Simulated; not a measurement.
ThSb, relaxed from a wurtzite start to space group P6_3/mmc (read at 0.02 Å)

The computed numbers are results of PBEsol, scalar-relativistic (no spin polarisation) in a plane-wave PAW code at 420 eV, Γ-centred 8×8×4 mesh, 0.05 eV Gaussian smearing; PAW files: the program's generated set soft_2.

```cif
data_structure
_symmetry_space_group_name_H-M 'P6_3/mmc'
_symmetry_Int_Tables_number 194
_cell_length_a 5.3484
_cell_length_b 5.3484
_cell_length_c 6.2348
_cell_angle_alpha 90.000
_cell_angle_beta 90.000
_cell_angle_gamma 120.000
_cell_volume 154.46
loop_
_atom_site_label
_atom_site_type_symbol
_atom_site_symmetry_multiplicity
_atom_site_Wyckoff_symbol
_atom_site_fract_x
_atom_site_fract_y
_atom_site_fract_z
_atom_site_occupancy
Th1 Th 2 c 0.66667 0.33333 0.75000 1
Sb1 Sb 2 d 0.66667 0.33333 0.25000 1
```

This is a trial structure; measured cells of the compound in the Crystallography Open Database are in space group Fm-3m (rock salt).

The cell above was scaled in volume, and shape and atoms were relaxed at each volume within its symmetry. Energies are counted from the cell above.

```tsv
V (Å³/atom)	ΔE (meV/atom)	P (GPa)
37.07	12.2	2.7
37.84	2.8	1.2
38.61	0.0	-0.1
39.39	3.3	-1.3
40.16	11.9	-2.3
```

Task: What do the points give for the equilibrium volume, the bulk modulus and its pressure derivative (third-order Birch–Murnaghan)?

Result: V0 = 38.57 Å³/atom, B0 = 63 GPa, B0′ = 4.3.

B0·V0 = 62.6 GPa × 38.57 Å³ = 15.07 eV/atom sets the scale: near the minimum ΔE ≈ ½ B0 V0 x², with x = V/V0 − 1, and a pressure of 0.6 GPa squeezes the volume by about 1 %. At the ends of the curve: x = −3.9 % predicts 11.4 meV/atom and the run gives 12.2; x = +4.1 % predicts 12.8 meV/atom and the run gives 11.9. The curve is steeper than the parabola on the compressed side and flatter on the expanded side: the bulk modulus rises with pressure.

No spin–orbit coupling, a notable omission for heavy elements. The run is a metal.

Wall-clock times with 4 atoms in the input, where recorded: PBEsol fixed-volume relaxation (4 runs), 15 to 16 s each; PBEsol single point, 20 s. They ran on 4 threads (processor not recorded). Launch command: `dft run input.yaml --threads 4 --pin off --max-ram 4096MiB --backend cpu --events-out ev --progress --plain --runs-dir out`. This isn't a like-for-like benchmark. The program was a development build.
